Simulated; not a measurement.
Cs2PtC2:
Space group P-3m1 (No. 164); a = 5.758 Å, b = 5.758 Å, c = 5.239 Å, α = 90.00°, β = 90.00°, γ = 120.00°

```tsv
atom	site	symmetry	x	y	z
C	2c	3m.	0.0000	0.0000	0.3782
Cs	2d	3m.	0.3333	0.6667	0.2716
Pt	1a	-3m.	0.0000	0.0000	0.0000
```

This is the PBE-relaxed structure.

### Question
All from PBE in a plane-wave PAW code, unless another level is named. Predict the smallest direct gap on the standard path.

### Answer
1.28 eV.

### Question
Predict the weight of the conduction-edge state by species (Voronoi cells).

### Answer
C 37 %, Cs 36 %, Pt 27 %.

### Question
Next, the weight of the valence-edge state by species (Voronoi cells)?

### Answer
Pt 56 %, C 41 %, Cs 3 %.

### Question
Predict the valence-band maximum.

### Answer
at L.

The workflow started from an entry of the Crystallography Open Database (COD). Whether it is the stable phase at ambient conditions was not checked. Symmetry was held in the PBE relaxation; its stability against distortions is not shown here. The run is not spin-polarised. Scalar-relativistic: spin–orbit coupling is off unless named, which matters more the heavier the elements.

Potentials: the later of the program's two PAW sets.
